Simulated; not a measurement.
VRu:
```xyz
2
Lattice="2.9964 0.0000 0.0000 0.0000 2.9964 0.0000 0.0000 0.0000 2.9964" Properties=species:S:1:pos:R:3 pbc="T T T"
V      1.4982     1.4982     1.4982
Ru     0.0000     0.0000     0.0000
```
The run started spin-polarised and ended ferrimagnetic, with the V and Ru moments antiparallel.

Relaxed with r²SCAN. Special points in fractions of this cell's reciprocal vectors: Γ (0.000, 0.000, 0.000); X (0.000, 0.500, 0.000); M (0.500, 0.500, 0.000); R (0.500, 0.500, 0.500).

Task: List the band energies nearest the Fermi level at these points for the unnamed program at the r²SCAN level (PAW).

Result: In eV from the Fermi level; about four levels below and three above (degenerate sets whole), none deeper than 8.9 eV; … stands for higher levels left out; points with the same levels are listed once.

```csv
k,below,above
Γ ↑,-5.86 -5.86 -2.27 -2.27 -2.27,0.70 0.70 1.96 1.96 1.96
X ↑,-2.01 -0.91 -0.91 -0.80,0.11 1.95 …
M ↑,-6.11 -5.72 -4.03 -4.03,0.23 0.46 0.72 0.72
R ↑,-4.40 -4.40 -4.40 -2.65 -2.65 -2.65,0.56 0.56 1.55 1.55
Γ ↓,-5.79 -5.79 -2.05 -2.05 -2.05,1.21 1.21 …
X ↓,-2.48 -2.48 -1.32 -1.07,0.40 0.40 1.58
M ↓,-6.03 -5.47 -3.77 -3.77,0.34 0.81 0.88 0.88
R ↓,-4.51 -4.51 -4.51 -1.69 -1.69 -1.69,0.44 0.44 2.40 2.40
```

Space group Pm-3m (CsCl type). The workflow started from a Materials Project entry (that database holds measured and hypothetical structures alike); the Crystallography Open Database files this formula in space group No. 221, but the cells were not matched. Its standing as an ambient phase is unchecked. Symmetry was held in the r²SCAN relaxation; whether a distortion lowers the energy is not shown. Spin order of the final state: ferrimagnetic, chosen from 4 collinear starts compared on coarse meshes (ties went to the first, and starts can fall back to one state), not a proven ground state. Other orbital occupations within this spin state were not tried. Point labels follow the simple cubic cell of the run. Scalar-relativistic: spin–orbit coupling is off unless named, which matters more the heavier the elements.

Potentials: the later of the program's two PAW sets.
